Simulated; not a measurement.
# CmSe2 (fluorite structure)

Level of theory: DFT, PBE+U (U_eff = 4 eV on Cm 5f), scalar-relativistic, collinear spin; plane waves to 420 eV with PAW datasets, 8×8×8 k-mesh, Gaussian smearing of 0.05 eV. The datasets are the program's generated set soft_2.

```xyz
3
Lattice="0.0000 3.4936 3.4936 3.4936 0.0000 3.4936 3.4936 3.4936 0.0000" Properties=species:S:1:pos:R:3 pbc="T T T"
Cm    0.0000    0.0000    0.0000
Se    1.7468    1.7468    1.7468
Se    5.2405    5.2405    5.2405
```

This is a trial structure; measured cells of the compound in the Crystallography Open Database are in space group P4/nmm.

The geometry is fixed. Moments are started on Cm in several ways. q is the propagation vector of an order in a doubled cell, in units of this cell's reciprocal vectors; doubled cells take an equivalent mesh or are counted from a ferromagnetic run in the same cell, unless said otherwise. Energies count from the first row, the state in which the cell was relaxed.

The starts:
- ferromagnetic
- no spin polarisation
- antiparallel, q = (0, 0, 1/2)
- antiparallel, q = (0, 1/2, 1/2)

Question: Which start ends lowest?

Answer: Lowest: ferromagnetic, though «antiparallel, q = (0, 0, 1/2)» lies within 1.5 meV/atom, too near to part.

```tsv
start	largest typed moment (μB)	ΔE (meV/atom)	gap on the mesh (eV)	P (GPa)	final spin moments (μB)
ferromagnetic	7.50*	0.0	metal	-0.1	Cm 6.82; Se -0.22
no spin polarisation	0.00	2326.8	0.37	-4.9	none
antiparallel, q = (0, 0, 1/2)	6.00*	1.5	metal	-0.1	Cm 6.84, -6.84; Se -0.07, 0.07
antiparallel, q = (0, 1/2, 1/2)	6.00*	4.6	metal	0.0	Cm 6.84, -6.84
```

A star marks runs that didn't start from the typed moments alone: they went on from the state of an earlier run.

The row without spin polarisation prices the pairing of the open shell's electrons, in one of several fillings that the shell can take under U, not a magnetic ordering energy.

Only orders that fit these small cells were tried, so the real crystal's order may be another.

Spin–orbit coupling is left out. Site moments are of spin, integrated over atomic spheres.

A lower state of the open shells can't be excluded.

Time and hardware: 6 of the runs behind this (inputs of 3 to 6 atoms) needed 7.2 to 38 s of wall time each (median 21 s), on 2 threads of Arm Neoverse V1. Launch command: `dft run input.yaml --threads 2 --pin off --max-ram 3072MiB --backend cpu --events-out ev --progress --plain --runs-dir out`. The hosts were shared, so the times are rough. The program was a development build.
